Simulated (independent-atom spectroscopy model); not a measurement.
X-ray reflectivity of PbS / Si

Model calculation of the specular X-ray reflectivity by Parratt recursion with Névot-Croce roughness and Henke factors; no beam divergence or background; θ is the grazing angle of incidence, not 2θ. Photon energy 8047.8 eV; layers from the top.

```tsv
layer	density (g/cm³)	thickness (nm)	roughness of its top (nm)
PbS	6.91	6.58	0.91
Si	2.33	substrate	0.39
```

(θ (°), log₁₀ R): (0.100, -0.03), (0.150, -0.05), (0.200, -0.08), (0.250, -0.26), (0.300, -0.44), (0.350, -0.63), (0.400, -0.84), (0.450, -1.08), (0.500, -1.35), (0.550, -1.66), (0.600, -2.03), (0.650, -2.50), (0.700, -3.14), (0.750, -4.14), (0.800, -3.74), (0.850, -3.32), (0.900, -3.15), (0.950, -3.11), (1.000, -3.13), (1.050, -3.22), (1.100, -3.36), (1.150, -3.54), (1.200, -3.78), (1.250, -4.09), (1.300, -4.46), (1.350, -4.85), (1.400, -4.97), (1.450, -4.82), (1.500, -4.67), (1.550, -4.59), (1.600, -4.57), (1.650, -4.60), (1.700, -4.67), (1.750, -4.77), (1.800, -4.89), (1.850, -5.03), (1.900, -5.17), (1.950, -5.30), (2.000, -5.40), (2.050, -5.46), (2.100, -5.51), (2.150, -5.54), (2.200, -5.58), (2.250, -5.63), (2.300, -5.68), (2.350, -5.75), (2.400, -5.82), (2.450, -5.90), (2.500, -5.98), (2.550, -6.06)

The reflectivity stays below one half from 0.3° on. Away from its ends the grid shows 2 minima deeper than 0.02 in log₁₀ R, and log₁₀ R is -6.1 at 2.55°.
